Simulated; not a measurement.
BN:
```
BN
1.0
    1.24399     0.71822     3.22602
   -1.24399     0.71822     3.22602
    0.00000    -1.43644     3.22602
B N
1 1
Cartesian
  0.00000   0.00000   9.67554
  0.00000   0.00000   3.21982
```

Relaxed with LDA. Special points in fractions of this cell's reciprocal vectors: Γ (0.000, 0.000, 0.000); T (0.500, 0.500, 0.500); H2 (0.800, 0.200, 0.500); H0 (0.500, -0.200, 0.200); L (0.500, 0.000, 0.000); S0 (0.350, -0.350, 0.000); S2 (0.650, 0.000, 0.350); F (0.500, 0.000, 0.500).

**Question.** List the band energies nearest the valence-band maximum at these points for LDA (plane waves, PAW).

**Answer.** In eV from the valence-band maximum; about four levels below and three above (degenerate sets whole), none deeper than 8.9 eV; … stands for higher levels left out; points with the same levels are listed once.

```json
[
 {"k": "Γ", "below": "-4.11 -1.34 -1.34", "above": "5.08 …"},
 {"k": "T", "below": "-6.60 -1.37 -1.37", "above": "10.34 …"},
 {"k": "H2", "below": "-8.11 -6.88 -0.60", "above": "4.70 12.19 …"},
 {"k": "L", "below": "-4.17 -0.62", "above": "5.17 10.08 …"},
 {"k": "S0", "below": "-8.13 -7.06 -0.24", "above": "4.45 12.15 …"},
 {"k": "F", "below": "-8.88 -4.25 -1.38", "above": "3.95 9.97 …"}
]
```

Space group R3m. The first step of the workflow began from a Materials Project structure, measured or hypothetical; the Crystallography Open Database copy checked does not list it. It is not the phase usual at ambient conditions (hexagonal BN, space group No. 194). The cell was relaxed with LDA under the symmetry of its start; phonons on a q-mesh show no instability. A crystal of weakly bound layers computed without a dispersion correction: the cell and the soft elastic constants depend strongly on that.

Potentials: the earlier of the program's two PAW sets. The files were generated under PBE; for other functionals the program regenerates the frozen cores, and for LDA and PBEsol the local potential too.
